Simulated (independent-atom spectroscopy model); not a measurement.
Calculated by the mixture rule from the Elam, Ravel and Sieber tables (narrow beam). Densities come from database cells, mostly DFT-relaxed, and some compounds are hypothetical. Photon energy 356 keV.

Q: Which material comes closest to a target of 3.5 for narrow-beam half-value layer (mm)?
A. DyFe₅ (8.605 g/cm³)
B. LiCrGe₂O₆ (4.502 g/cm³)
C. NaCd₂Ge₃O₉ (4.895 g/cm³)
D. Eu₂CuGe₂O₈ (6.029 g/cm³)
E. LaAsIr (10.144 g/cm³)
F. Zr (6.51 g/cm³)

A: E. The values are LaAsIr 3.58; DyFe₅ 6.05; Eu₂CuGe₂O₈ 8.35; Zr 9.50; NaCd₂Ge₃O₉ 12.9; LiCrGe₂O₆ 15.5.
